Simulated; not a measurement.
TiO2:
```xyz
6
Lattice="-1.8845 1.8845 4.7803 1.8845 -1.8845 4.7803 1.8845 1.8845 -4.7803" Properties=species:S:1:pos:R:3 pbc="T T T"
Ti     0.0000     0.0000     0.0000
Ti     0.0000     1.8845     2.3901
O      0.0000     1.8845     4.3730
O      0.0000     0.0000     1.9828
O      0.0000     0.0000     7.5778
O      0.0000     1.8845     0.4073
```

Relaxed with PBEsol. Special points in fractions of this cell's reciprocal vectors: Γ (0.000, 0.000, 0.000); X (0.000, 0.000, 0.500); P (0.250, 0.250, 0.250); N (0.000, 0.500, 0.000); M (0.500, 0.500, -0.500); S (0.289, 0.711, -0.289); S0 (-0.289, 0.289, 0.289); R (-0.078, 0.078, 0.500); G (0.500, 0.500, -0.078).

Task: List the band energies nearest the valence-band maximum at these points for PBEsol (plane waves, PAW).

Result: In eV from the valence-band maximum; about four levels below and three above (degenerate sets whole), none deeper than 8.9 eV; points with the same levels are listed once.

```csv
k,below,above
Γ,-0.77 -0.77 -0.47 -0.47,2.11 2.86 4.07 4.07
X,-2.09 -2.09 -0.05 -0.05,3.35 3.35 3.85 3.85
P,-1.62 -1.62 -0.26 -0.26,3.60 3.60 3.62 3.62
N,-1.99 -0.97 -0.83 -0.65,3.27 3.59 3.61
M,-1.27 -1.27 -0.11 -0.11,2.47 2.47 3.82 3.82
S,-1.21 -0.94 -0.91 -0.81,3.25 3.52 3.61
R,-1.93 -1.93 -0.09 -0.09,3.32 3.32 3.79 3.79
```

Space group I4_1/amd (anatase). The cell was relaxed with PBEsol under the symmetry of its start. No spin polarisation was allowed.

Potentials: the earlier of the program's two PAW sets. The files were generated under PBE; for other functionals the program regenerates the frozen cores, and for LDA and PBEsol the local potential too.
